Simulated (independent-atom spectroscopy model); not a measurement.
## Angle-resolved photoemission from 2.5 nm ZrO₂ on GaAs

Simulated: angle-resolved photoelectron peak ratio of a uniform film on a substrate, with effective attenuation lengths from TPP-2M inelastic mean free paths (nominal band gaps) corrected for elastic scattering by the single-scattering albedo, Dirac-Hartree-Slater cross sections, magic-angle geometry in the dipole approximation. Angles are from the surface normal. Film ZrO₂ (5.43 g/cm³) on GaAs (5.32 g/cm³), photon energy 1253.6 eV, peaks O 1s (film) and As 3p3/2 (substrate).

Attenuation lengths: 1.26 nm for the film peak in the film, 1.81 nm for the substrate peak in the film and 1.98 nm in the substrate.

The ratio is R = R∞·[1 − exp(−d/(L_f cos θ))]/exp(−d/(L_s cos θ)), with L_f and L_s the first two lengths and R∞ = 1.807 the ratio of the bulk signals, which holds the third.

```
emission angle (°)  film/substrate ratio
                 0                  6.18
                10                  6.35
                20                  6.88
                30                  7.98
                40                  10.1
                45                  11.9
                50                  14.7
                55                  19.4
```
